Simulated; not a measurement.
SrSnO3:
```cif
data_O3SnSr
_chemical_formula_sum 'Sr1 Sn1 O3'
_space_group_name_H-M_alt 'Pm-3m'
_space_group_IT_number 221
_space_group_name_Hall '-P 4 2 3'
_cell_length_a 4.10677
_cell_length_b 4.10677
_cell_length_c 4.10677
_cell_angle_alpha 90.000
_cell_angle_beta 90.000
_cell_angle_gamma 90.000
loop_
_atom_site_label
_atom_site_type_symbol
_atom_site_symmetry_multiplicity
_atom_site_Wyckoff_symbol
_atom_site_fract_x
_atom_site_fract_y
_atom_site_fract_z
_atom_site_occupancy
Sr1 Sr 1 b 0.50000 0.50000 0.50000 1
Sn1 Sn 1 a 0.00000 0.00000 0.00000 1
O1 O 3 d 0.00000 0.00000 0.50000 1
```

Relaxed with PBE.

### Question
Decompose the optical modes at the zone centre into irreducible representations, and say which are infrared and Raman allowed.

### Answer
Point group m-3m: Γ_opt = 3T1u + T2u. Infrared: T1u. Raman: none.

### Question
Assign frequencies (DFPT, plane-wave PAW PBE; without the LO–TO term).

### Answer
T1u 51, T2u 145, T1u 213, T1u 650 cm⁻¹.

The workflow started from a Materials Project entry (that database holds measured and hypothetical structures alike); the Crystallography Open Database files this formula in space group No. 221, but the cells were not matched. Its standing as an ambient phase is unchecked. Symmetry was held in the PBE relaxation. At this level the phase is dynamically unstable (imaginary phonons). Spin–orbit coupling is left out wherever it is not named.

Potentials: the later of the program's two PAW sets.
